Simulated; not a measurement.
Task: Each is relaxed and computed with LDA in a plane-wave PAW code. Which is the only metal?
A. TiB2, P6/mmm (Ti on 1a, B on 2d)
B. FeB2, Pnma (Fe on 4c, B on 8d)
C. CsNaTiO3, Cmcm (Pearson symbol oS24)
D. B2O3, P3_121 (B on 6c, O on 6c, O on 3a)

Result: A, TiB2, P6/mmm (Ti on 1a, B on 2d). TiB2: metal; CsNaTiO3: gap 3.41 eV (indirect); B2O3: gap 6.37 eV (indirect); FeB2: gap 0.43 eV (indirect). Standing as an ambient phase not checked: CsNaTiO3, Cmcm (Pearson symbol oS24); B2O3, P3_121 (B on 6c, O on 6c, O on 3a); FeB2, Pnma (Fe on 4c, B on 8d). All cells were relaxed under the symmetry of their starts (and spin orders); stability against distortions was not tested throughout. Rows with no word on spin ran without spin polarisation. Scalar-relativistic: spin–orbit coupling is off unless named, which matters more the heavier the elements.

Potentials: the later of the program's two PAW sets.
